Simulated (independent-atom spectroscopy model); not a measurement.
# X-ray reflectivity of Zr / SiC

Model calculation of the specular X-ray reflectivity by Parratt recursion with Névot-Croce roughness and Henke factors; no beam divergence or background; θ is the grazing angle of incidence, not 2θ. Photon energy 6930.3 eV; layers from the top.

| layer | density (g/cm³) | thickness (nm) | roughness of its top (nm) |
| --- | --- | --- | --- |
| Zr | 6.15 | 17.5 | 0.1 |
| SiC | 3.21 | substrate | 0.2 |

```csv
θ (°),log₁₀ R
0.1,-0.02
0.15,-0.03
0.2,-0.04
0.25,-0.05
0.3,-0.08
0.35,-0.15
0.4,-0.34
0.45,-0.90
0.5,-1.60
0.55,-1.38
0.6,-1.47
0.65,-1.87
0.7,-2.43
0.75,-2.30
0.8,-2.12
0.85,-2.20
0.9,-2.52
0.95,-3.01
1,-2.96
1.05,-2.71
1.1,-2.68
1.15,-2.87
1.2,-3.28
1.25,-3.55
1.3,-3.26
1.35,-3.09
1.4,-3.15
1.45,-3.41
1.5,-3.84
1.55,-3.82
1.6,-3.53
1.65,-3.43
1.7,-3.55
1.75,-3.87
1.8,-4.23
1.85,-4.03
1.9,-3.78
1.95,-3.74
2,-3.90
2.05,-4.25
```

The reflectivity stays below one half from 0.4° on. Away from its ends the grid shows 6 minima deeper than 0.02 in log₁₀ R, and log₁₀ R is -4.3 at 2.05°.
